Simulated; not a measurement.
NbN (rock salt, Fm-3m) at seven volumes, the unnamed program at the r²SCAN level (PAW), scaled uniformly. One row is withheld.

```tsv
V (Å³/atom)	P (GPa)
9.766	?
10.088	22.84
10.410	10.50
10.732	-0.02
11.054	-8.96
11.376	-16.58
11.697	-23.06
```

Question: Fit the shown pressures and predict the withheld one.

Answer: P = (3/2)B₀(x^(7/2) − x^(5/2))[1 + (3/4)(B′ − 4)(x − 1)] with x = (V₀/V)^(2/3). Least squares on the six rows gives V₀ = 10.732 Å³/atom, B₀ = 323 GPa, B′ = 4.35. At V = 9.766, x = 1.0649 and P = 37.42 GPa. The run itself gave 37.36 GPa.

The cell was relaxed with r²SCAN under the symmetry of its start; of distortions, only those at the zone centre were tested. The run is not spin-polarised.

Potentials: the later of the program's two PAW sets.
